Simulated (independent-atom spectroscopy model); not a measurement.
# GdAlNi₄: microprobe k-ratios

Material: GdAlNi₄, density 8.327 g/cm³ (from a DFT-relaxed cell). k-ratios are calculated against notional pure-element standards by Monte Carlo with 8000 tracks; absorption is included, secondary fluorescence is not, and H to Be give no line.

Input settings:

```yaml
task: "epma"
elements: ["Gd", "Al", "Ni"]
counts: [1, 1, 4]
density: 8.327   # g/cm^3
beam_energy: 15.0   # keV
take_off_angle: 40   # deg
```

Beam 15 keV at normal incidence, take-off angle 40°.

```
 line  mass share (%)  k-ratio  k / mass fraction  escaping fraction  mean depth (nm)
Gd Lα            37.5    0.321               0.86               0.97              150
Al Kα             6.4   0.0328               0.51               0.40              210
Ni Kα            56.0    0.597               1.07               0.97              140
```

Run: 0.59 s of CPU time on 1 thread of Intel(R) Xeon(R) Processor @ 2.60GHz (shared host), peak memory 0.87 GiB. The time includes the standards where they had not yet been cached.
